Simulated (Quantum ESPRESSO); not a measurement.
## Quadrupole interaction in CdBr₂ (changed cell)

```
CELL_PARAMETERS angstrom
      1.99100     1.14951     6.62032
     -1.99100     1.14951     6.62032
      0.00000    -2.29901     6.62032
ATOMIC_POSITIONS crystal
  Cd 0.00000 0.00000 0.00000
  Br 0.74702 0.74702 0.74702
  Br 0.25298 0.25298 0.25298
```
The cell was made here from a computed Materials Project entry: strained by +2 % along the unique axis and by -1 % across it, atoms relaxed (PBE without dispersion, pw.x of a modified build of Quantum ESPRESSO, symmetry kept). The parent is CdBr2 in R-3m; whether this form has been observed was not checked. Stability against distortions was not tested.

Computed: field gradients by the PAW reconstruction of the field gradient on a scalar-relativistic PBE ground state (Quantum ESPRESSO, JTH datasets), 20 Ha, k-mesh 7×7×7 through Γ.

| site | site symmetry | Vzz (10²¹ V/m²) | η_Q | ∣C_Q∣ (MHz) |
|---|---|---|---|---|
| Cd (atom 1) | -3m | 0.53 | 0.00 | – |
| Br (atoms 2, 3) | 3m | -2.94 | 0.00 | 22.3 (⁷⁹Br) |

Quadrupole moments taken as inputs (sizes, barn, from the tables of PySCF and pymatgen): ⁷⁹Br 0.313.

Principal values are ordered |Vxx| ≤ |Vyy| ≤ |Vzz|, η = (Vxx − Vyy)/Vzz, and C_Q = eQVzz/h is given by its size. Cores are frozen. Against all-electron runs on small test molecules, this scheme's |Vzz| missed by −5 % on Br. Cd had no test against all-electron runs.
